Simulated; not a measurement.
Settings compared: Ba$_{2}$BiSb$_{2}$

input.yaml:

```yaml
crystal:
  lattice:
    - [-2.427497, 3.885835, 5.004002]
    - [4.854994, 0.0, 0.0]
    - [2.427497, 3.885835, -5.004002]
  atoms:
    - { symbol: Bi, position: [0.0, 0.0, 0.0] }
    - { symbol: Ba, position: [0.72021, 0.22021, 0.27979] }
    - { symbol: Ba, position: [0.27979, 0.77979, 0.72021] }
    - { symbol: Sb, position: [0.7016, 0.5, 0.7016] }
    - { symbol: Sb, position: [0.2984, 0.5, 0.2984] }
  symmetry: { tolerance: 0.0003 }
kpoints:
  mp_grid: { grid: [4, 4, 4], shift: [0, 0, 0] }
magnetization:
  spin_polarized: false
scf:
  occupations: { method: fermi_dirac }
hamiltonian:
  pseudopotentials: { kind: paw }
  xc: pbe
basis:
  ecutwfc: 420
output:
  forces: true
  stress: true
  eigenvalues: true
```

Run with:

```bash
dft run input.yaml --threads 1 --pin off --max-ram 2560MiB --backend cpu --events-out ev --progress --plain --runs-dir out
```

Origin of the cell: a database entry, scaled a little.

The smearing width isn't typed, so it takes its default of 0.1 eV.

Output of this run (shortened):

```
SCF iter   1: F=—  HF=-37268.930455 eV  Δρ=1.85e-3  dr2=9.79e-3
SCF iter   2: F=—  HF=-37268.927930 eV  Δρ=1.21e-3  dr2=4.59e-3
SCF iter   3: F=—  HF=-37268.927655 eV  Δρ=4.64e-4  dr2=4.60e-4
SCF iter   4: F=—  HF=-37268.927490 eV  Δρ=2.30e-4  dr2=1.10e-4
SCF iter   5: F=—  HF=-37268.927478 eV  Δρ=6.37e-5  dr2=1.23e-5
SCF iter   6: F=—  HF=-37268.927430 eV  Δρ=3.05e-5  dr2=1.70e-6
SCF iter   7: F=—  HF=-37268.927429 eV  Δρ=6.92e-6  dr2=1.58e-7
SCF iter   8: F=-37268.927429 eV  HF=-37268.927429 eV  Δρ=2.13e-6  dr2=1.60e-8
SCF 1 converged in 8 iterations: F = -37268.927429 eV  dr2 = 1.60e-8
SCF converged after 8 iterations
Free energy (F): -37268.927429 eV
Harris-Foulkes:  -37268.927429 eV  (|F-HF|=1.25e-9)
Internal energy: -37268.851584 eV  (E = F + TS)
E sigma→0 (E₀):  -37268.889507 eV
Entropy (-TS):   -0.075845 eV (-15.169 meV/atom)
Fermi energy:    8.702320 eV
--- Per-component energies (eV) ---
  E_band       = -569.372645
  E_kinetic    = 1053.454594
  E_local      = -5893.124782  (includes V_loc(G=0)·N_el)
  E_nonlocal   = 1397.904922
  E_hartree    = 2414.947067
  E_xc         = -764.690359
  E_vxc        = -608.649412  (∫ρ·V_xc dr)
  E_paw        = -30266.723812  (= ΣΔE_a)
  E_vpaw       = -1348.848567  (= ΣTr[D̂ρ^β])
  E_aug_tail   = -0.000440  (compensation charges beyond the density's cutoff)
  E_ewald      = -5210.618775
  E_smearing   = -0.075845  (= −TS)
  Σ components = -37268.927429   (vs F -37268.927429, Δ=0.00e0)
--- Forces (eV/Å), atoms counted from 1 ---
  atom   1  Bi     0.000000     0.000000    -0.000000
  atom   2  Ba     0.000000     0.000000    -0.029579
  atom   3  Ba     0.000000     0.000000     0.029579
  atom   4  Sb     0.000000     0.059688     0.000000
  atom   5  Sb     0.000000    -0.059688     0.000000
  max |Σ_I F_I| component: 3.47e-18 eV/Å
--- Stress (GPa, compression-positive) ---
       -0.452268       0.000000       0.000000
        0.000000      -0.540702       0.000000
        0.000000       0.000000       0.402935
  P = ⅓ Tr σ = -0.1967 GPa (-1.967 kbar)
```

The same input was run again with these changes:

1. `kpoints.mp_grid.grid` [4, 4, 4] → [5, 5, 5]
2. `scf.occupations.method` fermi_dirac → gaussian; `scf.occupations.width` default → 0.1; `magnetization` { spin_polarized: false } → { spin_polarized: true } (starts: small); typed moments: Bi1 0.2, Ba2 0.2, Ba3 0.2, Sb4 0.2, Sb5 0.2
3. `kpoints.mp_grid.shift` [0, 0, 0] → [0.5, 0.5, 0.5]; `scf.algorithm` default → density_mixing; `scf.n_extra_bands` default → 1
4. `hamiltonian.xc` pbe → lda+u; `scf.max_iter` default → 50

| run | end | SCF iterations | P (GPa) | max force component (eV/Å) | moment (μB) | ΔE(σ→0) (meV/atom) |
| --- | --- | --- | --- | --- | --- | --- |
| base | converged | 8 | -0.20 | 0.060 | – | 0 |
| 1 | converged | 8 | -0.20 | 0.062 | – | 3.37 |
| 2 | converged | 14 | -0.21 | 0.034 | 0.00 | 0.99 |
| 3 | converged | 7 | -0.20 | 0.041 | – | -1.93 |
| 4 | input refused | 0 | – | – | – | – |

Energies are compared only where functional, datasets, charge and starting cell are the same.

Caveats of the base run: no moments, though an odd count or open d shells may carry them; no spin-orbit coupling, though heavy elements are present; the k mesh is coarse if the cell is a metal.

Run 2: a starting moment was lost.
Run 3: the k mesh keeps only part of the crystal's symmetry.

Time of the base run: 4.6 s of wall time on 1 CPU thread(s) of a shared host, from the program's own first density.
